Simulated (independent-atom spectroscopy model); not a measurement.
# Electron backscattering and penetration of MgMnVP₂O₈F₂

Material: MgMnVP₂O₈F₂, density 3.204 g/cm³ (from a DFT-relaxed cell). Monte Carlo simulation with 6000 electron tracks, free-atom Dirac elastic cross sections and the Joy-Luo stopping power; no straggling, secondaries or channelling.

Beam tilt 30° from the normal.

```tsv
beam (keV)	backscatter coefficient	mean exit energy / beam energy	depth holding 99 % of tracks (nm)	median deposition depth (nm)	radius holding 90 % of exits (nm)
3	0.21	0.64	110	37	68
15	0.20	0.63	1600	560	1100
20	0.19	0.63	2700	940	1800
```

Run: 1.2 s of CPU time on 1 thread of Intel(R) Xeon(R) Processor @ 2.60GHz (shared host), peak memory 0.87 GiB.
